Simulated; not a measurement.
**(Li,Na) mixing in the structure of LiH**

The calculation used an electronic-structure code, DFT PBE, scalar-relativistic, plane waves, PAW. Run with 420 eV cutoff, 8×8×8 k-mesh, Gaussian smearing of 0.02 eV, no spin polarisation.

The relaxed crystal:

```xyz
6
Lattice="0.0000 2.0036 -2.0036 -4.0071 0.0000 0.0000 2.0036 2.0036 4.0071" Properties=species:S:1:pos:R:3 pbc="T T T"
Li    0.0000    2.0036    2.0036
Li    0.0000    0.0000    0.0000
Li   -2.0036    2.0036    0.0000
H    -2.0036    2.0036    2.0036
H    -2.0036    0.0000    0.0000
H     0.0000    2.0036    0.0000
```

Na takes some of the 3 Li sites (atoms counted from 1 in the order above); cell and atoms are relaxed within the symmetry of each ordered start. The mixing energy is per mixed site over the two end members in this structure and cell, which needn't be the stable phases, so a gain doesn't show that the mixture is stable. These are small ordered cells, not random alloys. Gaps are Kohn–Sham gaps over the whole zone.

(1) Give the relaxed cell with Na on sites 2 3.

Results:

(1)
```xyz
6
Lattice="0.0000 2.2860 -2.2860 -4.6184 0.0000 0.0000 2.3092 2.3120 4.5980" Properties=species:S:1:pos:R:3 pbc="T T T"
Li    0.0000    2.3033    2.3033
Na    0.0000   -0.0192   -0.0192
Na   -2.3092    2.3139    0.0279
H    -2.3092    2.3033    2.3033
H    -2.3092   -0.1228   -0.1228
H     0.0000    2.4175    0.1315
```
Mixing energy 82.9 meV/site, space group Immm (71).

Cost: 4 runs of about 0.65 core-minutes in all, on Intel Xeon 6975P-C (Granite Rapids) (shared hosts).